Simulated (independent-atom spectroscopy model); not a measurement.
## X-ray reflectivity of SiO₂ / Si

Model calculation of the specular X-ray reflectivity by Parratt recursion with Névot-Croce roughness and Henke factors; no beam divergence or background; θ is the grazing angle of incidence, not 2θ. Photon energy 17479.3 eV; layers from the top.

```tsv
layer	density (g/cm³)	thickness (nm)	roughness of its top (nm)
SiO₂	2.01	3.45	0.89
Si	2.33	substrate	0.7
```

```
θ (°)  log₁₀ R
  0.1    -0.02
 0.15    -1.77
  0.2    -2.54
 0.25    -3.14
  0.3    -3.63
 0.35    -4.00
  0.4    -4.28
 0.45    -4.53
  0.5    -4.78
 0.55    -5.05
  0.6    -5.36
 0.65    -5.71
  0.7    -6.12
 0.75    -6.59
  0.8    -7.15
 0.85    -7.80
  0.9    -8.39
 0.95    -8.55
    1    -8.59
 1.05    -8.72
  1.1    -8.94
```

The reflectivity stays below one half from 0.15° on. Away from its ends the grid shows no minima deeper than 0.02 in log₁₀ R, and log₁₀ R is -8.9 at 1.1°.
